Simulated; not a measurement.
AgBr (rock salt)

```yaml
crystal:
  lattice:
    - [0.00000, 2.89239, 2.89239]
    - [2.89239, 0.00000, 2.89239]
    - [2.89239, 2.89239, 0.00000]
  atoms:
    - { symbol: Br, position: [0.00000, 0.00000, 0.00000] }
    - { symbol: Ag, position: [0.50000, 0.50000, 0.50000] }
```

The slice is a {100} plane (indices of the conventional cell) through the point (0.500, 0.500, 0.500) (fractional), spanned by u = [100] and v = [0 1 -1] in vectors of this cell: u (4.09 Å) and v (4.09 Å, at 90° to u). It covers one period; positions are fractions (u, v).

All values below come from r2SCAN (plane waves to 500 eV, PAW, scalar-relativistic). k mesh 10×10×10. These are valence fields of a PAW run, semicore shells included where kept as valence: close to a nucleus they are smooth pseudo fields. AgBr was relaxed with its symmetry unable to fall.

Three fields on this plane, each scaled to ten steps between its own extremes (0 low, 9 high; the total valence density on a logarithmic scale, the potential cut 8 eV below its top; x marks points blanked near nuclei; v = 0 in the bottom row):

Map A
```
|xxxxxxx964210000012469xxxxxx|
|xxxxxxx864221111122468xxxxxx|
|xxxxxxx854322222223458xxxxxx|
|xxxxxx97544444444444579xxxxx|
|xxxxx9765555566655555679xxxx|
|xxxx976556677787776655679xxx|
|9988765667889999988766567889|
|66655556789xxxxxxx9876555566|
|4444456789xxxxxxxxx987654444|
|222345689xxxxxxxxxxx98654322|
|11224578xxxxxxxxxxxxx8754221|
|00124579xxxxxxxxxxxxx9754210|
|00124679xxxxxxxxxxxxx9764210|
|00124689xxxxxxxxxxxxx9864210|
|00124679xxxxxxxxxxxxx9764210|
|00124579xxxxxxxxxxxxx9754210|
|11224578xxxxxxxxxxxxx8754221|
|222345689xxxxxxxxxxx98654322|
|4444456789xxxxxxxxx987654444|
|66655556789xxxxxxx9876555566|
|9988765667889999988766567889|
|xxxx976556677787776655679xxx|
|xxxxx9765555566655555679xxxx|
|xxxxxx97544444444444579xxxxx|
|xxxxxxx854322222223458xxxxxx|
|xxxxxxx864221111122468xxxxxx|
|xxxxxxx964210000012469xxxxxx|
|xxxxxxx964210000012469xxxxxx|
```

Map B
```
|xxxxxxx210000000000012xxxxxx|
|xxxxxxx210000000000012xxxxxx|
|xxxxxxx100001222100001xxxxxx|
|xxxxxx21001234443210012xxxxx|
|xxxxx2100135677765310012xxxx|
|xxxx210013578898875310012xxx|
|2221100136899999998631001122|
|11100013689xxxxxxx9863100011|
|0000013689xxxxxxxxx986310000|
|000013589xxxxxxxxxxx98531000|
|00002579xxxxxxxxxxxxx9752000|
|00013689xxxxxxxxxxxxx9863100|
|00024789xxxxxxxxxxxxx9874200|
|00024799xxxxxxxxxxxxx9974200|
|00024789xxxxxxxxxxxxx9874200|
|00013689xxxxxxxxxxxxx9863100|
|00002579xxxxxxxxxxxxx9752000|
|000013589xxxxxxxxxxx98531000|
|0000013689xxxxxxxxx986310000|
|11100013689xxxxxxx9863100011|
|2221100136899999998631001122|
|xxxx210013578898875310012xxx|
|xxxxx2100135677765310012xxxx|
|xxxxxx21001234443210012xxxxx|
|xxxxxxx100001222100001xxxxxx|
|xxxxxxx210000000000012xxxxxx|
|xxxxxxx210000000000012xxxxxx|
|xxxxxxx210000000000012xxxxxx|
```

Map C
```
|xxxxxxx036789999987630xxxxxx|
|xxxxxxx046889999988640xxxxxx|
|xxxxxxx156889999988651xxxxxx|
|xxxxxx03578888888887530xxxxx|
|xxxxx0246777777777776420xxxx|
|xxxx024566655444556665420xxx|
|0001345665431000134566543100|
|33455666531xxxxxxx1356665543|
|6667776530xxxxxxxxx035677766|
|778887641xxxxxxxxxxx14678887|
|88888753xxxxxxxxxxxxx3578888|
|99998751xxxxxxxxxxxxx1578999|
|99998740xxxxxxxxxxxxx0478999|
|99998740xxxxxxxxxxxxx0478999|
|99998740xxxxxxxxxxxxx0478999|
|99998751xxxxxxxxxxxxx1578999|
|88888753xxxxxxxxxxxxx3578888|
|778887641xxxxxxxxxxx14678887|
|6667776530xxxxxxxxx035677766|
|33455666531xxxxxxx1356665543|
|0001345665431000134566543100|
|xxxx024566655444556665420xxx|
|xxxxx0246777777777776420xxxx|
|xxxxxx03578888888887530xxxxx|
|xxxxxxx156889999988651xxxxxx|
|xxxxxxx046889999988640xxxxxx|
|xxxxxxx036789999987630xxxxxx|
|xxxxxxx036789999987630xxxxxx|
```

Task: Assign the maps to these fields: electron localisation function (ELF); valence electron density; electrostatic potential energy of an electron, from the cell's mean.

Result: A is the valence electron density; B is the electron localisation function (ELF); C is the electrostatic potential energy of an electron, from the cell's mean.
